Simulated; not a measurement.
MgF$_{2}$:
```xyz
3
Lattice="3.0590 0.0000 0.0000 -1.5295 2.6492 0.0000 0.0000 0.0000 30.0000" Properties=species:S:1:pos:R:3 pbc="T T F"
F      1.5295     0.8831    14.0659
Mg     0.0000     0.0000    15.0000
F      0.0000     1.7661    15.9341
```
The layer is periodic in x and y and isolated along z.

In-plane strain on the r²SCAN+D4-relaxed layer, atoms relaxed; r²SCAN+D4 in a plane-wave PAW code. Band edges on the k-mesh, from the upper vacuum level. Strained cells keep their symmetry and size, so buckling under compression is not allowed; words on stability below refer to the unstrained layer.

```json
[
 {"strain x / y (%)": "-4 / -4", "ΔE (meV/atom)": "___", "tension xx (N/m)": "___", "tension yy (N/m)": "___", "thickness (Å)": "___", "VBM (eV)": "___", "CBM (eV)": "___"},
 {"strain x / y (%)": "-2 / -2", "ΔE (meV/atom)": "6.2", "tension xx (N/m)": "-1.92", "tension yy (N/m)": "-1.92", "thickness (Å)": "1.91", "VBM (eV)": "-10.52", "CBM (eV)": "-1.51"},
 {"strain x / y (%)": "-1 / 0", "ΔE (meV/atom)": "0.6", "tension xx (N/m)": "-0.76", "tension yy (N/m)": "-0.15", "thickness (Å)": "1.88", "VBM (eV)": "-10.37", "CBM (eV)": "-1.58"},
 {"strain x / y (%)": "0 / 0", "ΔE (meV/atom)": "0.0", "tension xx (N/m)": "0.01", "tension yy (N/m)": "0.01", "thickness (Å)": "1.87", "VBM (eV)": "-10.32", "CBM (eV)": "-1.60"},
 {"strain x / y (%)": "1 / 0", "ΔE (meV/atom)": "0.6", "tension xx (N/m)": "0.73", "tension yy (N/m)": "0.15", "thickness (Å)": "1.86", "VBM (eV)": "-10.27", "CBM (eV)": "-1.62"},
 {"strain x / y (%)": "2 / 2", "ΔE (meV/atom)": "___", "tension xx (N/m)": "___", "tension yy (N/m)": "___", "thickness (Å)": "___", "VBM (eV)": "___", "CBM (eV)": "___"},
 {"strain x / y (%)": "4 / 4", "ΔE (meV/atom)": "18.4", "tension xx (N/m)": "2.36", "tension yy (N/m)": "2.36", "thickness (Å)": "1.78", "VBM (eV)": "-9.94", "CBM (eV)": "-1.77"}
]
```

Q: Fill in the missing entries.

A: 
- -4 / -4, ΔE (meV/atom): 25.9
- -4 / -4, tension xx (N/m): -4.17
- -4 / -4, tension yy (N/m): -4.17
- -4 / -4, thickness (Å): 1.96
- -4 / -4, VBM (eV): -10.71
- -4 / -4, CBM (eV): -1.42
- 2 / 2, ΔE (meV/atom): 5.8
- 2 / 2, tension xx (N/m): 1.66
- 2 / 2, tension yy (N/m): 1.66
- 2 / 2, thickness (Å): 1.82
- 2 / 2, VBM (eV): -10.12
- 2 / 2, CBM (eV): -1.69

Space group P-3m1 (1T MX2-type). The layer was typed in or built on a layer type; whether it exists free-standing was not checked. Symmetry was held in the r²SCAN+D4 relaxation; its stability against distortions is not shown here.

Potentials: the later of the program's two PAW sets.

Edges and masses are those of Kohn–Sham bands, whose gap is no quasiparticle gap.
